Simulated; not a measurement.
Input file for the program:

Input:
```yaml
crystal:
  lattice:
    - [2.866769075, 0.0, 0.0]
    - [-1.4333845375, 2.4826948457, 0.0]
    - [0.0, 0.0, 35.0]
  periodic: [true, true, false]
  atoms:
    - { symbol: F, position: [0.3333333333, 0.6666666667, 0.434291394] }
    - { symbol: V, position: [0.6666666667, 0.3333333333, 0.470883622] }
    - { symbol: C, position: [0.0, 0.0, 0.5] }
    - { symbol: V, position: [0.3333333333, 0.6666666667, 0.529116378] }
    - { symbol: F, position: [0.6666666667, 0.3333333333, 0.565708606] }
kpoints:
  mp_grid: { grid: [24, 24, 1] }
basis: { xc_grid: 2 }
hamiltonian:
  xc: pbe
  pseudopotentials: { kind: paw }
scf:
  occupations: { method: gaussian, width: 0.05 }
relax:
  f_tol: 0.005
  max_steps: 150
output:
  eigenvalues: true
  stress: true
  write_potential: true
  volumetric_format: []
```

Output (shortened):

```
WARN output.stress: scf.convergence.dr2_threshold = 2.5e-8 eV (the default of a walk held to its f_tol) is looser than the 5e-10 eV advised for a printed …
Pseudopotential: F, paw, valence charge 7
Pseudopotential: V, paw, valence charge 13
Pseudopotential: C, paw, valence charge 4
Functional definition: PBE
Crystal: 5 atoms, lattice volume = 249.106 Å³
Basis set: ecut = 420 eV, 4893 PW (Γ), exchange–correlation on 40×40×480 points (8 copies of the dense FFT grid, shifted against one another)
Bands: 27, of which v1, the nominal top of the filled ones, is band 22 counted from 1 (21 counted from 0)
Symmetry: 12 space group operations
Space group: P-3m1 (ITA 164), of the structure as read, at distance tolerance 6.3e-5 Å
k-points: 61 of 576
SCF iter   1: F=—  HF=-7695.028522 eV  |F-HF|=—  |Δ(HF+E_count)|=         —  Δρ=4.01e-3  dr2=2.92e-2  ethr=1.77e-3  ⟨swp⟩=13.3  Hψ=12399  notcnv=0
preconditioner: auto → LDOS
SCF iter   2: F=—  HF=-7695.028489 eV  |F-HF|=—  |Δ(HF+E_count)|=   3.21e-5  Δρ=1.90e-3  dr2=1.23e-2  ethr=6.63e-5  ⟨swp⟩=3.6  Hψ=4883  notcnv=0  defer=42
SCF iter   3: F=—  HF=-7695.026293 eV  |F-HF|=—  |Δ(HF+E_count)|=   2.20e-3  Δρ=9.38e-4  dr2=2.91e-3  ethr=2.80e-5  ⟨swp⟩=3.0  Hψ=3716  notcnv=0  defer=42
SCF iter   4: F=—  HF=-7695.025704 eV  |F-HF|=—  |Δ(HF+E_count)|=   5.89e-4  Δρ=1.47e-4  dr2=3.57e-5  ethr=6.62e-6  ⟨swp⟩=3.1  Hψ=3047  notcnv=0  defer=42
SCF iter   5: F=—  HF=-7695.025801 eV  |F-HF|=—  |Δ(HF+E_count)|=   9.77e-5  Δρ=4.34e-5  dr2=2.49e-6  ethr=8.11e-8  ⟨swp⟩=3.6  Hψ=3917  notcnv=0  defer=42
iter 6 did not close the SCF: its close was put off until two iterations running show no level that it waits for move by more than its bar …
SCF iter   6: F=-7695.025803 eV  HF=-7695.025802 eV  |F-HF|=1.21e-6  |Δ(HF+E_count)|=   2.96e-7  Δρ=1.00e-5  dr2=9.83e-8  ethr=1.42e-9  ⟨swp⟩=23.6  Hψ=20668  notcnv=0
iter 7 did not close the SCF: its close was put off until two iterations running show no level that it waits for move by more than its bar …
SCF iter   7: F=-7695.025803 eV  HF=-7695.025803 eV  |F-HF|=4.77e-8  |Δ(HF+E_count)|=   1.18e-6  Δρ=4.15e-6  dr2=2.17e-8  ethr=2.23e-10  ⟨swp⟩=12.1  Hψ=15787  notcnv=0
SCF iter   8: F=-7695.025803 eV  HF=-7695.025803 eV  |F-HF|=1.60e-8  |Δ(HF+E_count)|=   4.29e-8  Δρ=6.03e-7  dr2=5.17e-10  ethr=4.92e-11  ⟨swp⟩=11.5  Hψ=15145  notcnv=0
SCF 1 converged in 8 iterations: F = -7695.025803 eV  dr2 = 5.17e-10
relax step   1: F+E_penalty+E_count = -7695.02580292 eV  Δ(F+E_penalty+E_count) = +0.000e0 eV  max|allowed force component| = 5.924e-1 eV/Å  Δτ_max = 0.0000 Å  (8 SCF iters, dr2 threshold 6.25e-7 eV, accepted)
Crystal: 5 atoms, lattice volume = 249.106 Å³
iter 1 solved again at ethr=1.01e-4 eV; its pass at ethr=3.10e-3 eV (dr2=4.44e-2 eV) is discarded
SCF iter   1: F=—  HF=-7695.097943 eV  |F-HF|=—  |Δ(HF+E_count)|=         —  Δρ=3.80e-3  dr2=4.25e-2  ethr=1.01e-4  ⟨swp⟩=2.8  Hψ=7532  notcnv=0  defer=40
preconditioner: auto → LDOS
SCF iter   2: F=—  HF=-7695.102426 eV  |F-HF|=—  |Δ(HF+E_count)|=   4.48e-3  Δρ=3.95e-3  dr2=6.33e-2  ethr=9.67e-5  ⟨swp⟩=3.4  Hψ=3773  notcnv=0  defer=40
SCF iter   3: F=—  HF=-7695.088524 eV  |F-HF|=—  |Δ(HF+E_count)|=   1.39e-2  Δρ=6.84e-4  dr2=1.25e-3  ethr=9.67e-5  ⟨swp⟩=3.1  Hψ=3833  notcnv=0  defer=40
SCF iter   4: F=—  HF=-7695.088587 eV  |F-HF|=—  |Δ(HF+E_count)|=   6.30e-5  Δρ=1.82e-4  dr2=1.93e-5  ethr=4.98e-8  ⟨swp⟩=24.9  Hψ=26225  notcnv=0
SCF iter   5: F=-7695.088612 eV  HF=-7695.088611 eV  |F-HF|=8.69e-7  |Δ(HF+E_count)|=   2.32e-5  Δρ=5.14e-5  dr2=4.08e-6  ethr=4.38e-8  ⟨swp⟩=18.8  Hψ=20908  notcnv=0
SCF 2 converged in 5 iterations: F = -7695.088612 eV  dr2 = 4.08e-6
relax step   2: F+E_penalty+E_count = -7695.08861154 eV  Δ(F+E_penalty+E_count) = -6.281e-2 eV  max|allowed force component| = 1.813e-1 eV/Å  Δτ_max = 0.0574 Å  (5 SCF iters, dr2 threshold 2.19e-5 eV, accepted)
Crystal: 5 atoms, lattice volume = 249.106 Å³
SCF iter   1: F=—  HF=-7695.096590 eV  |F-HF|=—  |Δ(HF+E_count)|=         —  Δρ=1.59e-3  dr2=7.44e-3  ethr=1.69e-4  ⟨swp⟩=2.1  Hψ=3630  notcnv=0  defer=38
preconditioner: auto → LDOS
SCF iter   2: F=—  HF=-7695.096985 eV  |F-HF|=—  |Δ(HF+E_count)|=   3.96e-4  Δρ=1.70e-3  dr2=1.15e-2  ethr=1.69e-5  ⟨swp⟩=4.1  Hψ=4614  notcnv=0  defer=37
SCF iter   3: F=—  HF=-7695.094709 eV  |F-HF|=—  |Δ(HF+E_count)|=   2.28e-3  Δρ=5.96e-4  dr2=1.05e-3  ethr=1.69e-5  ⟨swp⟩=2.5  Hψ=2890  notcnv=0  defer=37
SCF iter   4: F=—  HF=-7695.094579 eV  |F-HF|=—  |Δ(HF+E_count)|=   1.30e-4  Δρ=7.53e-5  dr2=7.63e-6  ethr=2.38e-6  ⟨swp⟩=3.0  Hψ=3122  notcnv=0  defer=37
SCF iter   5: F=-7695.094580 eV  HF=-7695.094581 eV  |F-HF|=9.08e-8  |Δ(HF+E_count)|=   1.34e-6  Δρ=2.52e-5  dr2=1.01e-6  ethr=4.67e-9  ⟨swp⟩=25.3  Hψ=24001  notcnv=0
SCF 3 converged in 5 iterations: F = -7695.094580 eV  dr2 = 1.01e-6
  Residual-converged pass: ⟨swp⟩=1.1  Hψ=1906  notcnv=0  max |occ|·‖R‖ = 7.0e-9 eV (tolerance 1.0e-8 eV)  dr2=1.01e-6  dr2_onsite=1.25e-7  max |Δocc| = 2.0e-11
relax step   3: F+E_penalty+E_count = -7695.09458045 eV  Δ(F+E_penalty+E_count) = -5.969e-3 eV  max|allowed force component| = 1.329e-2 eV/Å  Δτ_max = 0.0244 Å  (5 SCF iters, dr2 threshold 2.05e-6 eV, accepted)
Crystal: 5 atoms, lattice volume = 249.106 Å³
SCF iter   1: F=—  HF=-7695.094523 eV  |F-HF|=—  |Δ(HF+E_count)|=         —  Δρ=7.90e-5  dr2=1.49e-5  ethr=2.08e-7  ⟨swp⟩=2.3  Hψ=3504  notcnv=0
preconditioner: auto → LDOS
SCF iter   2: F=—  HF=-7695.094594 eV  |F-HF|=—  |Δ(HF+E_count)|=   7.08e-5  Δρ=8.46e-5  dr2=2.64e-5  ethr=3.39e-8  ⟨swp⟩=4.0  Hψ=3945  notcnv=0
SCF iter   3: F=—  HF=-7695.094590 eV  |F-HF|=—  |Δ(HF+E_count)|=   3.42e-6  Δρ=2.50e-5  dr2=1.83e-6  ethr=3.39e-8  ⟨swp⟩=2.4  Hψ=2559  notcnv=0
SCF iter   4: F=-7695.094590 eV  HF=-7695.094590 eV  |F-HF|=3.39e-8  |Δ(HF+E_count)|=   1.25e-7  Δρ=2.26e-6  dr2=1.05e-8  ethr=5.68e-11  ⟨swp⟩=16.7  Hψ=19806  notcnv=0
SCF 4 converged in 4 iterations: F = -7695.094590 eV  dr2 = 1.05e-8
relax step   4: F+E_penalty+E_count = -7695.09459000 eV  Δ(F+E_penalty+E_count) = -9.546e-6 eV  max|allowed force component| = 2.047e-4 eV/Å  Δτ_max = 0.0007 Å  (4 SCF iters, accepted)
WARN: The output density's exchange-correlation potential varies sharply where the density is thin …
the relaxation is at rest under the 12 symmetry operations that the run kept from its start: a minimum is not shown …
SCF converged after 4 iterations
Stability not checked: this state was not tested for a lower state beside it, because too few of the mixer's solves of this state at the end of the SCF gave a …
Free energy (F): -7695.094590 eV
Harris-Foulkes:  -7695.094590 eV  (|F-HF|=3.39e-8)
Internal energy: -7695.092692 eV  (E = F + TS)
E sigma→0 (E₀):  -7695.093641 eV
Entropy (-TS):   -0.001898 eV (-0.380 meV/atom)
Fermi energy:    -5.286791 eV
--- Per-component energies (eV) ---
  E_band       = -1208.097245
  E_kinetic    = 1183.091954
  E_local      = -172310.513315  (includes V_loc(G=0)·N_el)
  E_nonlocal   = 81.610603
  E_hartree    = 85485.156627
  E_xc         = -471.446246
  E_vxc        = -598.831620  (∫ρ·V_xc dr)
  E_paw        = -2725.401119  (= ΣΔE_a)
  E_vpaw       = -533.783800  (= ΣTr[D̂ρ^β])
  E_aug_tail   = 0.004576  (compensation charges beyond the density's cutoff)
  E_ewald      = 81062.404229
  E_smearing   = -0.001898  (= −TS)
  E_closure    = 0.000000  (closes the sum)
  Σ components = -7695.094590   (vs F -7695.094590, Δ=0.00e0)
  [band-id]    e_kinetic+e_local+e_nonlocal+2·e_hartree+e_vxc+e_vpaw+e_augmentation_tail = -1208.108348   (vs E_band -1208.097245, Δ=-1.11e-2)
--- Forces (eV/Å), atoms counted from 1 ---
  atom   1  F      0.00000000     0.00000000    -0.00008369
  atom   2  V      0.00000000     0.00000000     0.00020466
  atom   3  C      0.00000000     0.00000000     0.00000000
  atom   4  V      0.00000000     0.00000000    -0.00020466
  atom   5  F      0.00000000     0.00000000     0.00008369
  max |Σ_I F_I| component: 1.34e-16 eV/Å
--- 2D stress c σ (N/m, compression-positive) ---
       11.363004       0.000000       0.000000
        0.000000      11.363004       0.000000
        0.000000       0.000000       0.000000
  P = ½ c Tr σ = 11.3630 N/m
--- Band table (eV; the first three rows and the last of 61) ---
  k-point 0: bands = ["-70.6805", "-70.5829", "-44.8600", "-44.4003", "-44.3082", "-44.3082", "-44.2437", "-44.2437", "-30.5834", "-30.5585", "-18.6380", "-13.6522", "-11.9292", "-11.6864", "-11.6864", "-11.3262", "-11.3262", "-10.0607", "-9.1179", "-9.1179", …
  k-point 1: bands = ["-70.6791", "-70.5823", "-44.8575", "-44.4046", "-44.3121", "-44.3110", "-44.2504", "-44.2443", "-30.5774", "-30.5533", "-18.6153", "-13.6204", "-12.0173", "-11.6814", "-11.6177", "-11.3808", "-11.3310", "-10.0470", "-9.1959", "-9.1388", …
  k-point 2: bands = ["-70.6750", "-70.5804", "-44.8500", "-44.4189", "-44.3221", "-44.3191", "-44.2698", "-44.2460", "-30.5600", "-30.5379", "-18.5486", "-13.5274", "-12.1707", "-11.6677", "-11.5420", "-11.5121", "-11.3453", "-10.0188", "-9.4079", "-9.1954", …
  k-point 60: bands = ["-70.5641", "-70.5641", "-44.7045", "-44.7045", "-44.6801", "-44.4841", "-44.4003", "-44.4003", "-30.2122", "-30.2122", "-16.9125", "-12.8160", "-12.8017", "-12.5048", "-12.5048", "-12.0569", "-12.0569", "-11.0410", "-11.0410", …
--- Relaxed structure (4 steps of the walk, 4 accepted, 0 SCFs on fresh bases) ---
  F+E_penalty+E_count = -7695.09459000 eV   max|allowed force component| = 2.047e-4 eV/Å
  cell:  # Å, volume = 249.1059 Å³
    - [2.8667690749805916, 0.0, 0.0]
    - [-1.4333845374902958, 2.4826948457168085, 0.0]
    - [0.0, 0.0, 35.0]
  atoms:
    - { symbol: F, position: [0.3333333333333333, 0.6666666666666666, 0.4319309709106642] }
    - { symbol: V, position: [0.6666666666666665, 0.3333333333333333, 0.46978490006290147] }
    - { symbol: C, position: [0.0, 0.0, 0.5] }
    - { symbol: V, position: [0.3333333333333333, 0.6666666666666666, 0.5302150999370985] }
    - { symbol: F, position: [0.6666666666666665, 0.3333333333333333, 0.5680690290893358] }
```

Cost: roughly 2.7 core-minutes on shared cores.

This run is a variant of the relaxed cell: strain -4 % along x, -4 % along y, atoms relaxed.

The layer was typed in or built on a layer type; whether it exists free-standing was not checked. The strained cell keeps its size and symmetry. The run is without spin polarisation: magnetic order on the vanadium atoms was not tried, and may lie lower in energy and change the stress and the bands.

Potentials: the later of the program's two PAW sets.

The program is a plane-wave DFT code.
